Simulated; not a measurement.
InPt3:
```
InPt3
1.0
    4.04868     0.00000     0.00000
    0.00000     4.04868     0.00000
    0.00000     0.00000     4.04868
In Pt
1 3
Direct
  0.00000   0.00000   0.00000
  0.00000   0.50000   0.50000
  0.50000   0.00000   0.50000
  0.50000   0.50000   0.00000
```

Relaxed with PBE. Special points in fractions of this cell's reciprocal vectors: Γ (0.000, 0.000, 0.000); X (0.000, 0.500, 0.000); M (0.500, 0.500, 0.000); R (0.500, 0.500, 0.500).

Problem. List the band energies nearest the Fermi level at these points for the unnamed program at the PBE level (PAW).

Solution. In eV from the Fermi level; about four levels below and three above (degenerate sets whole), none deeper than 8.9 eV; points with the same levels are listed once.

| k | below | above |
|---|---|---|
| Γ | -1.91 -1.91 -1.91 -0.79 -0.79 | 0.01 0.44 0.44 0.44 |
| X | -1.89 -1.89 -1.77 -0.70 | 0.47 3.88 5.66 5.66 |
| M | -1.70 -1.50 -1.44 -0.50 | 1.42 1.42 7.02 |
| R | -1.80 -1.80 -1.80 -1.44 -1.44 -0.14 | 0.06 0.06 0.06 |

Space group Pm-3m (Cu3Au type). The workflow started from a Materials Project entry (that database holds measured and hypothetical structures alike); the Crystallography Open Database files this formula in space group No. 221, but the cells were not matched. Whether it is the stable phase at ambient conditions was not checked. The cell was relaxed with PBE under the symmetry of its start; whether a distortion lowers the energy is not shown. The run is not spin-polarised. Scalar-relativistic: spin–orbit coupling is off unless named, which matters more the heavier the elements.

Potentials: the earlier of the program's two PAW sets.
